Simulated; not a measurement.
## SbAs: do energies and stresses tell the same story?

These are results of DFT PBEsol, scalar-relativistic, plane waves, PAW, not measurements.

Plane waves to 420 eV, a k mesh through Γ of 12×12×12 on the computed 2-atom cell and Gaussian smearing (0.10 eV); no spin polarisation.

Relaxed cell: Fm-3m, a = 5.763 Å, b = 5.763 Å, c = 5.763 Å, α = 90.00°, β = 90.00°, γ = 90.00°, 2 atoms in the primitive cell. Whether it is the stable form of this composition wasn't checked.

Energies at zero smearing and pressures from the stress tensor, at volumes with shape and atoms relaxed:
| V (Å³/atom) | E − E(first) (meV/atom) | P (GPa) |
| --- | --- | --- |
| 22.493 | 0.00 | 5.26 |
| 23.211 | -16.84 | 2.41 |
| 23.928 | -22.09 | -0.01 |
| 24.646 | -17.38 | -2.08 |
| 25.364 | -4.06 | -3.84 |

Task: Check P = −dE/dV between neighbouring volumes, and get the bulk modulus from the pressures alone.

Result: With 1 eV/Å³ = 160.2 GPa:
| middle V (Å³/atom) | −ΔE/ΔV (GPa) | mean P (GPa) |
| --- | --- | --- |
| 22.852 | 3.760 | 3.834 |
| 23.569 | 1.170 | 1.200 |
| 24.287 | -1.051 | -1.041 |
| 25.005 | -2.973 | -2.960 |

The two differ by 0.07 GPa at most. The mean of two end pressures misses the average over a step by about ΔV² P″/12, up to 0.04 GPa here; with that taken off 0.03 GPa remains. The stress is the derivative of the free energy, not of the energy at zero smearing, and with free energies 0.00 GPa remains. Around V = 23.928 Å³/atom, the two neighbours give B = −V ΔP/ΔV = 23.928 × 4.48 / 1.436 = 74.7 GPa, against B0 = 74.0 GPa from the Birch–Murnaghan fit of the energies.

Wall-clock times with 2 atoms in the input, where recorded: PBEsol fixed-volume relaxation (7 runs), 17 to 24 s each; PBEsol single point, 40 s; PBEsol cell relaxation, 61 s. They ran on one thread of Arm Neoverse V1 or Arm Neoverse V2. Launch command of the longest: `dft run input.yaml --threads 1 --pin off --max-ram 3072MiB --backend cpu --events-out ev --progress --plain --runs-dir out`. This isn't a like-for-like benchmark. The hosts were shared with other jobs. The program was a development build.
